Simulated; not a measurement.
ZnGeP$_{2}$:
```
CELL_PARAMETERS angstrom
     -2.71225     2.71225     5.35461
      2.71225    -2.71225     5.35461
      2.71225     2.71225    -5.35461
ATOMIC_POSITIONS crystal
  Ge 0.50000 0.50000 0.00000
  Ge 0.25000 0.75000 0.50000
  Zn 0.00000 0.00000 0.00000
  Zn 0.75000 0.25000 0.50000
  P  0.37500 0.37667 0.50167
  P  0.62333 0.12500 0.99833
  P  0.87500 0.87333 0.49833
  P  0.12667 0.62500 0.00167
```

Relaxed with PBEsol.

Q: Decompose the optical modes at the zone centre into irreducible representations, and say which are infrared and Raman allowed.

A: Point group -42m: Γ_opt = A1 + 2A2 + 3B1 + 3B2 + 6E. Infrared: B2, E. Raman: A1, B1, B2, E.

Q: Assign frequencies (DFPT, DFT-PBEsol with PAW potentials; without the LO–TO term).

A: E 93, B2 118, B1 120, E 137, E 202, B1 240, A2 318, A1 320, E 330, B2 340, A2 355, E 360, E 371, B1 378, B2 386 cm⁻¹.

Subscripts of B labels follow the axes of the standard setting.

Space group I-42d (chalcopyrite). Symmetry was held in the PBEsol relaxation; of distortions, only those at the zone centre were tested.

Potentials: the later of the program's two PAW sets.
